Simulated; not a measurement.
# Is this Sn2Bi2Te stable against decomposition?

Level of theory: DFT PBE, scalar-relativistic, plane waves, PAW. Settings: cutoff 420 eV, Γ-centred meshes spaced at most about 0.3 Å⁻¹, and about 0.25 Å⁻¹ or finer for metals (2π included), Gaussian smearing. No spin polarisation.

Formation energies are uncorrected and refer to the elements' standard structures at the same level. The references include grey tin.

Temperature and zero-point effects are left out. Spin–orbit coupling, which can matter for Bi and Te, is left out. The reference form of Te is held partly by dispersion forces, which this level lacks.

The competitors are the elements and 14 reference phases of this chemical system (from databases or known types, among them Bi2Te, Bi2Te3, Bi4Te3, Bi8Te9, BiTe, BiTe3, Sn3Bi, Sn3Te), relaxed at the same level; other known phases may be missing.

The candidate was reached from: CaNi2As2 type (I4/mmm).

```
Sn Bi Te
1.0
    -2.20111    2.20111    8.17630
     2.20111   -2.20111    8.17630
     2.20111    2.20111   -8.17630
Sn Bi Te
2 2 1
Direct
  0.75000 0.25000 0.50000
  0.25000 0.75000 0.50000
  0.39913 0.39913 0.00000
  0.60087 0.60087 0.00000
  0.00000 0.00000 0.00000
```

The lowest competing mixture at this composition:

| phase | space group | source | share of atoms | ΔE_f (eV/atom) |
| --- | --- | --- | --- | --- |
| Sn | - | element | 0.2000 | 0.000 |
| Bi | - | element | 0.4000 | -0.0015 |
| SnTe | Fm-3m (No. 225) | Materials Project | 0.4000 | -0.288 |

The lowest database cell of Bi (-0.0015) lies slightly below the reference, hence the non-zero entry.

**Question.** What are the hull's energy here, the candidate's formation energy and its margin?

**Answer.** The hull lies at -0.116 eV/atom, the weighted sum of the last column. The candidate has 0.076 eV/atom, which is 192 meV/atom above it. The candidate matches no cell in the subsets of the Crystallography Open Database and the Materials Project at hand. It is metastable at best. Whether it is a true minimum wasn't tested by phonons.
